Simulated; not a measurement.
A run. Input:

Input:
```yaml
crystal:
  lattice:
    - [4.1714885574, 0.0, 0.0]
    - [-2.0857442787, 3.6126150623, 0.0]
    - [0.0, 0.0, 6.7222681241]
  atoms:
    - { symbol: Mg, position: [0.6666666667, 0.3333333333, 0.4980114397] }
    - { symbol: Mg, position: [0.3333333333, 0.6666666667, 0.9980114397] }
    - { symbol: Se, position: [0.6666666667, 0.3333333333, 0.8769885603] }
    - { symbol: Se, position: [0.3333333333, 0.6666666667, 0.3769885603] }
kpoints:
  mp_grid: { grid: [8, 8, 4] }
basis: { xc_grid: 2 }
hamiltonian:
  xc: lda
  pseudopotentials: { kind: paw }
scf:
  occupations: { method: gaussian, width: 0.01 }
relax:
  f_tol: 0.002
  max_steps: 60
  cell: { stress_tol: 0.008 }
output: { eigenvalues: true }
```

Output (shortened):

```
Pseudopotential: Mg, paw, valence charge 10
Pseudopotential: Se, paw, valence charge 16
Functional definition: SPW92
Crystal: 4 atoms, lattice volume = 101.304 Å³
Basis set: ecut = 420 eV, 1985 PW (Γ), exchange–correlation on 60×60×90 points (8 copies of the dense FFT grid, shifted against one another)
Bands: 32, of which v1, the nominal top of the filled ones, is band 26 counted from 1 (25 counted from 0)
Symmetry: 12 space group operations
Space group: P63mc (ITA 186), of the structure as read, at distance tolerance 4.7e-5 Å
k-points: 30 of 256 (time reversal used)
SCF iter   1: F=—  HF=-14574.704543 eV  |F-HF|=—  |Δ(HF+E_count)|=         —  Δρ=5.45e-3  dr2=1.20e-2  ethr=1.77e-3  ⟨swp⟩=6.6  Hψ=4345  notcnv=0
preconditioner: auto → Resta (q_TF=auto, 2.441 Å⁻¹)
SCF iter   2: F=—  HF=-14574.696407 eV  |F-HF|=—  |Δ(HF+E_count)|=   8.14e-3  Δρ=2.47e-3  dr2=3.31e-3  ethr=2.30e-5  ⟨swp⟩=2.0  Hψ=2110  notcnv=0  defer=51
SCF iter   3: F=—  HF=-14574.695575 eV  |F-HF|=—  |Δ(HF+E_count)|=   8.32e-4  Δρ=6.52e-4  dr2=3.65e-4  ethr=6.36e-6  ⟨swp⟩=2.0  Hψ=1818  notcnv=0  defer=51
SCF iter   4: F=—  HF=-14574.695548 eV  |F-HF|=—  |Δ(HF+E_count)|=   2.69e-5  Δρ=6.50e-5  dr2=4.03e-6  ethr=7.01e-7  ⟨swp⟩=2.0  Hψ=1139  notcnv=0  defer=51
SCF iter   5: F=—  HF=-14574.695550 eV  |F-HF|=—  |Δ(HF+E_count)|=   1.29e-6  Δρ=3.31e-5  dr2=8.99e-7  ethr=7.76e-9  ⟨swp⟩=2.0  Hψ=1629  notcnv=0  defer=51
SCF iter   6: F=-14574.695550 eV  HF=-14574.695550 eV  |F-HF|=5.55e-8  |Δ(HF+E_count)|=   7.18e-7  Δρ=7.25e-6  dr2=7.39e-8  ethr=1.92e-10  ⟨swp⟩=6.5  Hψ=4506  notcnv=0
SCF 1 converged in 6 iterations: F = -14574.695550 eV  dr2 = 7.39e-8
relax step   1: F+E_penalty+E_count = -14574.69555044 eV  Δ(F+E_penalty+E_count) = +0.000e0 eV  max|allowed force component| = 6.765e-3 eV/Å  Δτ_max = 0.0000 Å  P = -0.046 GPa  Ω = 101.304 Å³  (6 SCF iters, dr2 threshold 1.00e-7 eV, accepted)
Crystal: 4 atoms, lattice volume = 101.218 Å³
iter 1 solved again at ethr=9.65e-9 eV; its pass at ethr=3.10e-3 eV (dr2=5.02e-6 eV) is discarded
SCF iter   1: F=—  HF=-14574.695590 eV  |F-HF|=—  |Δ(HF+E_count)|=         —  Δρ=9.30e-5  dr2=4.71e-6  ethr=9.65e-9  ⟨swp⟩=2.9  Hψ=4614  notcnv=0
preconditioner: auto → Resta (q_TF=auto, 2.442 Å⁻¹)
SCF iter   2: F=—  HF=-14574.695589 eV  |F-HF|=—  |Δ(HF+E_count)|=   1.13e-6  Δρ=4.86e-5  dr2=1.41e-6  ethr=9.05e-9  ⟨swp⟩=1.0  Hψ=960  notcnv=0
SCF iter   3: F=—  HF=-14574.695589 eV  |F-HF|=—  |Δ(HF+E_count)|=   2.54e-7  Δρ=5.44e-6  dr2=3.92e-8  ethr=2.71e-9  ⟨swp⟩=2.0  Hψ=1380  notcnv=0
SCF iter   4: F=-14574.695589 eV  HF=-14574.695589 eV  |F-HF|=1.47e-9  |Δ(HF+E_count)|=  4.47e-10  Δρ=1.63e-6  dr2=2.97e-9  ethr=1.07e-11  ⟨swp⟩=4.9  Hψ=3480  notcnv=0
SCF 2 converged in 4 iterations: F = -14574.695589 eV  dr2 = 2.97e-9
relax step   2: F+E_penalty+E_count = -14574.69558911 eV  Δ(F+E_penalty+E_count) = -3.866e-5 eV  max|allowed force component| = 2.984e-3 eV/Å  Δτ_max = 0.0008 Å  P = -0.004 GPa  Ω = 101.218 Å³  energy of the carried Pulay correction = +8.580e-6 eV  (4 SCF …
Crystal: 4 atoms, lattice volume = 101.206 Å³
Basis set: ecut = 420 eV, 1961 PW (Γ), exchange–correlation on 60×60×90 points (8 copies of the dense FFT grid, shifted against one another)
iter 1 solved again at ethr=5.94e-9 eV; its pass at ethr=3.10e-3 eV (dr2=3.09e-6 eV) is discarded
SCF iter   1: F=—  HF=-14574.695596 eV  |F-HF|=—  |Δ(HF+E_count)|=         —  Δρ=7.96e-5  dr2=2.95e-6  ethr=5.94e-9  ⟨swp⟩=3.0  Hψ=4595  notcnv=0
preconditioner: auto → Resta (q_TF=auto, 2.442 Å⁻¹)
SCF iter   2: F=—  HF=-14574.695596 eV  |F-HF|=—  |Δ(HF+E_count)|=   5.70e-7  Δρ=4.07e-5  dr2=8.19e-7  ethr=5.67e-9  ⟨swp⟩=1.0  Hψ=960  notcnv=0
SCF iter   3: F=—  HF=-14574.695596 eV  |F-HF|=—  |Δ(HF+E_count)|=   7.19e-8  Δρ=4.10e-6  dr2=2.09e-8  ethr=1.57e-9  ⟨swp⟩=2.1  Hψ=1407  notcnv=0
SCF iter   4: F=—  HF=-14574.695596 eV  |F-HF|=—  |Δ(HF+E_count)|=   5.05e-9  Δρ=8.87e-7  dr2=1.30e-9  ethr=4.02e-11  ⟨swp⟩=2.9  Hψ=1704  notcnv=0
SCF iter   5: F=-14574.695596 eV  HF=-14574.695596 eV  |F-HF|=4.69e-10  |Δ(HF+E_count)|=  1.06e-10  Δρ=3.75e-7  dr2=2.22e-10  ethr=1.07e-12  ⟨swp⟩=4.2  Hψ=3391  notcnv=0
SCF 3 converged in 5 iterations: F = -14574.695596 eV  dr2 = 2.22e-10
relax step   3: F+E_penalty+E_count = -14574.69559553 eV  Δ(F+E_penalty+E_count) = -6.422e-6 eV  max|allowed force component| = 1.887e-5 eV/Å  Δτ_max = 0.0008 Å  P = +0.001 GPa  Ω = 101.206 Å³  energy of the carried Pulay correction = +9.702e-6 eV  (5 SCF …
Crystal: 4 atoms, lattice volume = 101.206 Å³
iter 1 solved again at ethr=4.00e-8 eV; its pass at ethr=3.10e-3 eV (dr2=2.08e-5 eV) is discarded
SCF iter   1: F=—  HF=-14574.695585 eV  |F-HF|=—  |Δ(HF+E_count)|=         —  Δρ=1.34e-6  dr2=4.14e-10  ethr=4.00e-8  ⟨swp⟩=4.0  Hψ=6940  notcnv=0
preconditioner: auto → Resta (q_TF=auto, 2.442 Å⁻¹)
SCF iter   2: F=—  HF=-14574.695584 eV  |F-HF|=—  |Δ(HF+E_count)|=   1.33e-6  Δρ=7.06e-7  dr2=1.63e-10  ethr=1.00e-12  ⟨swp⟩=3.2  Hψ=2311  notcnv=0
SCF iter   3: F=—  HF=-14574.695584 eV  |F-HF|=—  |Δ(HF+E_count)|=  8.91e-11  Δρ=1.38e-7  dr2=2.06e-11  ethr=1.00e-12  ⟨swp⟩=2.0  Hψ=1167  notcnv=0
SCF iter   4: F=—  HF=-14574.695584 eV  |F-HF|=—  |Δ(HF+E_count)|=  1.46e-11  Δρ=6.32e-8  dr2=4.14e-12  ethr=1.00e-12  ⟨swp⟩=1.0  Hψ=960  notcnv=0
SCF iter   5: F=-14574.695584 eV  HF=-14574.695584 eV  |F-HF|=1.82e-12  |Δ(HF+E_count)|=  1.82e-12  Δρ=1.92e-8  dr2=5.74e-13  ethr=1.00e-12  ⟨swp⟩=5.0  Hψ=3599  notcnv=0
SCF 4 converged in 5 iterations: F = -14574.695584 eV  dr2 = 5.74e-13
relax step   4: F+E_penalty+E_count = -14574.69558358 eV  Δ(F+E_penalty+E_count) = +1.195e-5 eV  max|allowed force component| = 1.657e-5 eV/Å  Δτ_max = 0.0000 Å  P = +0.001 GPa  Ω = 101.206 Å³  stress off target by 1.56e-3 GPa  SCF on the basis re-selected at …
basis re-selected at this cell: Δ(F+E_penalty+E_count) = +1.195e-5 eV, ΔP =  0.000 GPa vs the last step
the relaxation is at rest under the 12 symmetry operations that the run kept from its start: a minimum is not shown …
SCF converged after 5 iterations
Stability not checked: this state was not tested for a lower state beside it, because too few of the mixer's solves of this state at the end of the SCF gave a …
Free energy (F): -14574.695584 eV
Harris-Foulkes:  -14574.695584 eV  (|F-HF|=1.82e-12)
Internal energy: -14574.695584 eV  (E = F + TS)
E sigma→0 (E₀):  -14574.695584 eV
Fermi energy:    5.629067 eV
--- Per-component energies (eV) ---
  E_band       = -1541.929748
  E_kinetic    = 394.625222
  E_local      = -8751.242299  (includes V_loc(G=0)·N_el)
  E_nonlocal   = -987.848744
  E_hartree    = 3852.359670
  E_xc         = -266.995261
  E_vxc        = -274.764274  (∫ρ·V_xc dr)
  E_paw        = -4194.992619  (= ΣΔE_a)
  E_vpaw       = 372.582229  (= ΣTr[D̂ρ^β])
  E_aug_tail   = -0.001209  (compensation charges beyond the density's cutoff)
  E_ewald      = -4625.336027
  E_core_change = 4.735683  (= ΣΔE_core)
  E_smearing   =  0.000000  (= −TS)
  E_closure    = 0.000000  (closes the sum)
  Σ components = -14574.695584   (vs F -14574.695584, Δ=0.00e0)
  [band-id]    e_kinetic+e_local+e_nonlocal+2·e_hartree+e_vxc+e_vpaw+e_augmentation_tail = -1541.929734   (vs E_band -1541.929748, Δ=1.37e-5)
--- Forces (eV/Å), atoms counted from 1 ---
  atom   1  Mg     0.00000000     0.00000000    -0.00001647
  atom   2  Mg     0.00000000     0.00000000    -0.00001647
  atom   3  Se     0.00000000     0.00000000     0.00001667
  atom   4  Se     0.00000000     0.00000000     0.00001667
  max |Σ_I F_I| component: 3.97e-7 eV/Å
--- Stress (GPa, compression-positive) ---
        0.001560       0.000000       0.000000
        0.000000       0.001560       0.000000
        0.000000       0.000000      -0.000598
  P = ⅓ Tr σ = 0.0008 GPa (0.008 kbar)
--- Band table (eV; the first three rows and the last of 30) ---
  k-point 0: bands = ["-69.3086", "-69.3086", "-41.4603", "-41.4603", "-41.4602", "-41.4602", "-41.4590", "-41.4586", "-41.4546", "-41.4546", "-41.4545", "-41.4545", "-36.7390", "-36.7367", "-36.7355", "-36.7355", "-36.7351", "-36.7351", "-7.5343", "-6.8952", …
  k-point 1: bands = ["-69.3086", "-69.3086", "-41.4602", "-41.4602", "-41.4602", "-41.4602", "-41.4590", "-41.4587", "-41.4546", "-41.4546", "-41.4545", "-41.4545", "-36.7386", "-36.7370", "-36.7354", "-36.7354", "-36.7351", "-36.7351", "-7.4514", "-7.0015", …
  k-point 2: bands = ["-69.3086", "-69.3086", "-41.4602", "-41.4602", "-41.4602", "-41.4602", "-41.4588", "-41.4588", "-41.4545", "-41.4545", "-41.4545", "-41.4545", "-36.7378", "-36.7378", "-36.7353", "-36.7353", "-36.7353", "-36.7353", "-7.2380", "-7.2380", …
  k-point 29: bands = ["-69.3086", "-69.3086", "-41.4600", "-41.4600", "-41.4598", "-41.4598", "-41.4588", "-41.4588", "-41.4546", "-41.4546", "-41.4545", "-41.4545", "-36.7380", "-36.7380", "-36.7364", "-36.7364", "-36.7361", "-36.7361", "-6.7803", …
--- Relaxed structure (3 steps of the walk, 3 accepted, 1 SCFs on fresh bases) ---
  F+E_penalty+E_count = -14574.69558358 eV   max|allowed force component| = 1.657e-5 eV/Å   (the final SCF, on the basis selected at the relaxed cell)
  cell:  # Å, volume = 101.2063 Å³
    - [4.1718278687737, 0.0, 0.0]
    - [-2.08591393438685, 3.6129089145739175, 0.0]
    - [0.0, 0.0, 6.714664975050952]
  atoms:
    - { symbol: Mg, position: [0.6666666666666666, 0.33333333333333326, 0.49777299989768303] }
    - { symbol: Mg, position: [0.33333333333333326, 0.6666666666666665, 0.997772999897683] }
    - { symbol: Se, position: [0.6666666666666666, 0.33333333333333326, 0.8772270001023168] }
    - { symbol: Se, position: [0.33333333333333326, 0.6666666666666665, 0.37722700010231686] }
```

Cost: around 16 core-seconds (rough) on shared cores.

Space group P6_3mc (wurtzite). The workflow started from a Materials Project entry (that database holds measured and hypothetical structures alike); the Crystallography Open Database copy checked does not list it. COD files the formula under space group No. 225, so this cell is another polymorph or a model. Its standing as an ambient phase is unchecked. Symmetry was held in the LDA relaxation; whether a distortion lowers the energy is not shown. Scalar-relativistic: spin–orbit coupling is off unless named, which matters more the heavier the elements.

Potentials: the later of the program's two PAW sets.

The program is a plane-wave DFT code.
